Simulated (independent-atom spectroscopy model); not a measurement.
## X-ray reflectivity of BN / Cu / SrTiO₃

Simulated: specular X-ray reflectivity by Parratt recursion with Névot-Croce roughness and Henke factors; no beam divergence or background; θ is the grazing angle of incidence, not 2θ. Photon energy 17479.3 eV; layers from the top.

```tsv
layer	density (g/cm³)	thickness (nm)	roughness of its top (nm)
BN	1.81	43.3	0.85
Cu	8.68	24.9	0.62
SrTiO₃	5.12	substrate	0.25
```

| θ (°) | log₁₀ R |
| --- | --- |
| 0.06 | 0.00 |
| 0.07 | 0.00 |
| 0.08 | 0.00 |
| 0.09 | 0.00 |
| 0.1 | -0.03 |
| 0.11 | -0.01 |
| 0.12 | -0.04 |
| 0.13 | -0.04 |
| 0.14 | -0.03 |
| 0.15 | -0.06 |
| 0.16 | -0.07 |
| 0.17 | -0.08 |
| 0.18 | -0.13 |
| 0.19 | -0.29 |
| 0.2 | -0.70 |
| 0.21 | -1.02 |
| 0.22 | -0.89 |
| 0.23 | -1.13 |
| 0.24 | -1.44 |
| 0.25 | -1.87 |
| 0.26 | -1.63 |
| 0.27 | -1.60 |
| 0.28 | -1.60 |
| 0.29 | -1.68 |
| 0.3 | -2.18 |
| 0.31 | -2.84 |
| 0.32 | -2.57 |
| 0.33 | -2.12 |
| 0.34 | -1.93 |
| 0.35 | -2.13 |
| 0.36 | -2.60 |
| 0.37 | -2.99 |
| 0.38 | -3.17 |
| 0.39 | -2.65 |
| 0.4 | -2.52 |
| 0.41 | -2.58 |
| 0.42 | -2.54 |
| 0.43 | -2.70 |
| 0.44 | -3.34 |
| 0.45 | -4.28 |

The reflectivity stays below one half from 0.2° on. Away from its ends the grid shows 5 minima deeper than 0.02 in log₁₀ R, and log₁₀ R is -4.3 at 0.45°. Above the critical angle this step would barely resolve the fastest fringes.
